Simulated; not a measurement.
A generated cell, not matched to a known phase here, of Pt₂Au: P-3m1 (No. 164), hP3; a = 2.8319 Å, b = 2.8319 Å, c = 7.0553 Å, α = 90.00°, β = 90.00°, γ = 120.00°; Pt 2d (0.667, 0.333, 0.337); Au 1a (0.000, 0.000, 0.000). Level of theory: PBE (plane waves to 420 eV, PAW, scalar-relativistic). Element references, the lowest calculated here: Pt (Fm-3m), Au (Fm-3m).

Total energies (eV/atom, σ → 0; comparable only within this code, potentials and settings):

```csv
phase,E (eV/atom)
Pt2Au (P-3m1),-12731.747
Pt (Fm-3m),-12523.016
Au (Fm-3m),-13149.326
```

**Question.** What is the formation energy of this P-3m1 form of Pt2Au from the elements?

**Answer.** E_f = -12731.747 − [2 × (-12523.016) + 1 × (-13149.326)] / 3 = 0.04 eV/atom (0.1 eV per formula unit).

With only the two elements as competing phases, the cell lies the same 0.04 eV/atom above the hull: Pt2Au → Au + 2 Pt (Au Fm-3m, Pt Fm-3m) releases that much. A lower structure of this composition may exist.

Hull of the energies calculated here, no anion corrections, zero temperature, no zero-point energy; an uncalculated phase could lie lower. Values are rounded to 0.01 eV/atom. Not shown to be the ambient phase of their composition (a lower form may be missing, and a cell relaxed within its start's symmetry can be a saddle point): Pt2Au (P-3m1). Spin-orbit coupling is missing from these energies, which matters for elements this heavy. The compounds carry no spin polarisation.
